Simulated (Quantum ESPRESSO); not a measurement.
Electric field gradients in Rb2NaAlF6

```yaml
crystal:
  lattice:
    - [0.00000, 4.22464, 4.22464]
    - [4.22464, 0.00000, 4.22464]
    - [4.22464, 4.22464, 0.00000]
  atoms:
    - { symbol: Rb, position: [0.75000, 0.75000, 0.75000] }
    - { symbol: Rb, position: [0.25000, 0.25000, 0.25000] }
    - { symbol: Na, position: [0.50000, 0.50000, 0.50000] }
    - { symbol: Al, position: [0.00000, 0.00000, 0.00000] }
    - { symbol: F, position: [0.78110, 0.21890, 0.21890] }
    - { symbol: F, position: [0.21890, 0.78110, 0.78110] }
    - { symbol: F, position: [0.21890, 0.78110, 0.21890] }
    - { symbol: F, position: [0.78110, 0.21890, 0.78110] }
    - { symbol: F, position: [0.21890, 0.21890, 0.78110] }
    - { symbol: F, position: [0.78110, 0.78110, 0.21890] }
```
Geometry: a computed entry of the Materials Project; it was not checked against measured cells. It is Rb2NaAlF6 in Fm-3m; whether this form has been observed was not checked. Stability against distortions was not tested.

Convention: |Vzz| is the largest principal value, η_Q = (Vxx − Vyy)/Vzz, |C_Q| = |eQVzz/h|. Cores are frozen. Against all-electron runs on small test molecules, this scheme's |Vzz| missed by −6 to +4 % (−29 % in KF) on F. The structure is static (0 K, no zero-point motion).

Quadrupole moments taken as inputs (sizes, barn, from the tables of PySCF and pymatgen): ⁸⁵Rb 0.276, ²³Na 0.104, ²⁷Al 0.1466.

### Question
What do the calculations give at each independent site (field gradients by the PAW reconstruction of the field gradient on a scalar-relativistic PBE ground state (a modified build of Quantum ESPRESSO, JTH datasets), 30 Ha, k-mesh 5×5×5 through Γ)?

### Answer
```
site                         site symmetry  Vzz (a.u.)   η_Q  ∣C_Q∣ (MHz)
---------------------------  -------------  ----------  ----  -----------
Rb (atoms 1, 2)                       -43m           0     –     0 (⁸⁵Rb)
Na (atom 3)                           m-3m           0     –     0 (²³Na)
Al (atom 4)                           m-3m           0     –     0 (²⁷Al)
F (atoms 5, 6, 7, 8, 9, 10)            4mm       0.725  0.00            –
```
